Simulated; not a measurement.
Elastic constants of TiRe (Pm-3m) under pressure

```yaml
crystal:
  lattice:
    - [3.08376, 0.00000, 0.00000]
    - [0.00000, 3.08376, 0.00000]
    - [0.00000, 0.00000, 3.08376]
  atoms:
    - { symbol: Ti, position: [0.50000, 0.50000, 0.50000] }
    - { symbol: Re, position: [0.00000, 0.00000, 0.00000] }
```

This is the zero-pressure cell. At each pressure cell and atoms are relaxed in this structure, and the constants are slopes of the stress at strains of ±0.005 with relaxed ions (the coefficients that govern stability under load). Level: PBEsol, PAW on the program's default frozen-core files (fitted under PBE), scalar-relativistic; k mesh 16×16×16, strains of ±0.005, Fermi-Dirac smearing of 0.080 eV, cutoff 420 eV. P is the pressure of the relaxed cell, less that of this one.

```tsv
P (GPa)	V/V₀	C11 (GPa)	C12 (GPa)	C44 (GPa)
0.00	1.0000	374.9	179.2	74.6
0.96	0.9961	380.7	182.1	75.9
1.94	0.9922	386.6	185.1	77.4
3.97	0.9844	398.9	191.3	80.3
6.99	0.9733	417.0	200.4	84.6
10.02	?	?	?	?
14.97	0.9467	464.5	223.9	96.2
```

**Question.** Does the bulk modulus from the constants agree with the pressure-volume curve?

**Answer.** A third-order Birch-Murnaghan fit to the volumes shown (F against f, f = [(V₀/V)^(2/3) − 1]/2) gives B₀ = 244.3 GPa and B′ = 4.1. Its −V dP/dV stands beside (C11 + 2C12)/3:

| P (GPa) | from P(V) | from the constants |
| --- | --- | --- |
| 0.00 | 244.3 | 244.4 |
| 0.96 | 248.3 | 248.3 |
| 1.94 | 252.2 | 252.3 |
| 3.97 | 260.4 | 260.5 |
| 6.99 | 272.5 | 272.6 |
| 14.97 | 304.0 | 304.1 |

**Question.** What are the pressure derivatives at zero pressure?

**Answer.** Slopes at V₀ of quadratic fits in −ln(V/V₀) through the first four rows shown, divided by B₀: dC11/dP = 6.1, dC12/dP = 3.1, dC44/dP = 1.4. The mean slopes up to 1.9 GPa are 6.1, 3.1, 1.4; curvature and scatter of the constants part the two. The combination (dC11/dP + 2 dC12/dP)/3 = 4.1 stands against B′.

**Question.** Fill the row at 10.02 GPa.

**Answer.** Cubic fits in −ln(V/V₀) through all rows shown give C11 = 435.1, C12 = 209.4, C44 = 89.0 GPa. Computed: V/V₀ = 0.9628, C11 (GPa) = 435.1, C12 (GPa) = 209.4, C44 (GPa) = 89.0.

**Question.** Does a shear stiffness soften?

**Answer.** C44 goes from 74.6 to 96.2 GPa; (C11 − C12)/2 goes from 97.9 to 120.3 GPa. Neither ends more than 3 % under its start, and the lattice stays mechanically stable over this range.

Known limits: no other phase was computed; many crystals of this kind change structure within this range, and rows or crossings beyond such a change describe a metastable lattice; frozen-core PAW files fitted under PBE, their cores solved anew for the functional of the run; responses of metals move with mesh and smearing; no spin-orbit coupling on heavy atoms; the softest shear constant rests on one k mesh, and a soft shear can herald a distortion on cooling; phonons weren't checked at these pressures.

Wall-clock times with 2 atoms in the input: PBEsol relaxation (7 runs), 9.8 to 16 s each; PBEsol elastic-constant run (7 runs), 32 to 35 s each. They ran on one thread of Intel Xeon 6975P-C (Granite Rapids) or Intel Xeon Platinum 8488C (Sapphire Rapids). Launch command of the longest: `dft run input.yaml --threads 1 --pin off --max-ram 3072MiB --backend cpu --events-out ev --progress --plain --runs-dir out`. This isn't a like-for-like benchmark. The hosts were shared, so the times are rough. The program was a development build.
